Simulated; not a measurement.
NaCuSe:
Space group P4/nmm, origin choice 1 (No. 129); a = b = 4.099 Å, c = 6.898 Å, α = β = γ = 90.00°

```csv
atom,site,symmetry,x,y,z
Na,2c,4mm,0.5000,0.0000,0.1631
Cu,2b,-4m2,0.5000,0.5000,0.5000
Se,2c,4mm,0.0000,0.5000,0.2783
```

Relaxed with PBE.

Question: Decompose the optical modes at the zone centre into irreducible representations, and say which are infrared and Raman allowed.

Answer: Point group 4/mmm: Γ_opt = 2A1g + 2A2u + B1g + 3Eg + 2Eu. Infrared: A2u, Eu. Raman: A1g, B1g, Eg.

Question: Assign frequencies (DFPT, PBE (plane waves, PAW)).

Answer: Eg 43, Eu 78, B1g 98, Eg 114, A2u 120, A1g 154, Eu 154, A2u 162, A1g 167, Eg 174 cm⁻¹.

Subscripts of B labels follow the axes of the standard setting.

The first step of the workflow began from a Materials Project structure, measured or hypothetical; the Crystallography Open Database files this formula in space group No. 129, but the cells were not matched. Whether it is the stable phase at ambient conditions was not checked. Symmetry was held in the PBE relaxation; of distortions, only those at the zone centre were tested. The run is not spin-polarised. As this level gives no gap, phonon frequencies hold no LO–TO term and depend on the k-mesh and smearing (Fermi–Dirac, 0.1 eV here).

Potentials: the later of the program's two PAW sets.
